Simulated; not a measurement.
antiAuCu3-structured Pa3Sn

Level of theory: DFT, LDA, scalar-relativistic, collinear spin; plane waves to 420 eV with PAW datasets, 8×8×8 k-mesh, Gaussian smearing of 0.05 eV. The datasets are the program's generated set soft_2.

```cif
data_structure
_symmetry_space_group_name_H-M 'P 1'
_symmetry_Int_Tables_number 1
_cell_length_a 4.5279
_cell_length_b 4.5279
_cell_length_c 4.5279
_cell_angle_alpha 90.000
_cell_angle_beta 90.000
_cell_angle_gamma 90.000
_cell_volume 92.83
loop_
_atom_site_label
_atom_site_type_symbol
_atom_site_fract_x
_atom_site_fract_y
_atom_site_fract_z
_atom_site_occupancy
Pa1 Pa 0.00000 0.50000 0.50000 1
Pa2 Pa 0.50000 0.50000 0.00000 1
Pa3 Pa 0.50000 0.00000 0.50000 1
Sn1 Sn 0.00000 0.00000 0.00000 1
```

The structure was built from a prototype; whether the compound forms in it isn't claimed.

Magnetic state: non-magnetic, site spin moments none.

The cell is relaxed to zero pressure at this level.

Path: Γ–X–M–Γ–R–X | R–M, with Γ = (0.000, 0.000, 0.000), X = (0.000, 0.500, 0.000), M = (0.500, 0.500, 0.000), R = (0.500, 0.500, 0.500) in reciprocal vectors of the calculation's cell.

Bands as a text map, energy in eV from the Fermi level (dashes), each leg drawn with the same width, + spin up, o spin down, # both:
```
  2.86 |      ###### ## ## #  #  #  #  ####### ##  ##
  2.57 |    ##     ########    ## #######   #########
  2.29 |#############################################
  2.00 |############################ ####### ########
  1.71 |################  ############## ############
  1.43 |     ####### ## ###     #####################
  1.14 |#############################################
  0.86 |###### ################# ####################
  0.57 |   #  #############     ##     #####    #####
  0.29 |    # ####   ##  ##     ##       ###       ##
  0.00 |-----############-##----##########-##########
 -0.29 |########## # ###   ##### ############# ######
 -0.57 |   ######## ## ##   # # #      #####  ###    
 -0.86 |#### #     #  # ## ###   ###### #   ###  ####
 -1.14 |    #       #### ##   ###  # ### #    #######
 -1.43 |          #### #  #           # #      ##    
 -1.71 |   #    ###       ##   #  #    # ##    #     
 -2.00 |#########       #  #### #### #  ####  # #    
 -2.29 |##     ####       ###### #  ##     ########  
 -2.57 | ##  #   # #########       #  #   #      # ##
 -2.86 |   #      #    # ##    ##      # #           
 -3.14 |    #      ##   # #       #     #         #  
 -3.43 |   ##      ##### #     #        #          ##
 -3.71 |                   #                         
 -4.00 |  #  #    #         # # ##       #           
 -4.29 |##       #           #                       
 -4.57 |      ###                         ##         
 -4.86 |                                             
        Γ      X      M      Γ      R      XR       M
```

**Question.** By these bands, is it a metal or an insulator, and if it has a gap, where are the band edges on this path?

**Answer.** A metal: bands cross the Fermi level.

The calculation's cell holds 53 valence electrons, an odd number. Without magnetic order each band takes two, so one stays part-filled and the crystal must be a metal. (Only strong correlation, outside this picture, could make a Mott insulator of it.)

For elements this heavy, spin–orbit coupling would shift levels and gaps; it isn't included here. The starting moments died out; a magnetic state reached from other starts isn't excluded.

The run behind this (4 atoms in its input, 2 SCF iterations) took 31 s of wall time on 4 threads (processor not recorded). The program was a development build.
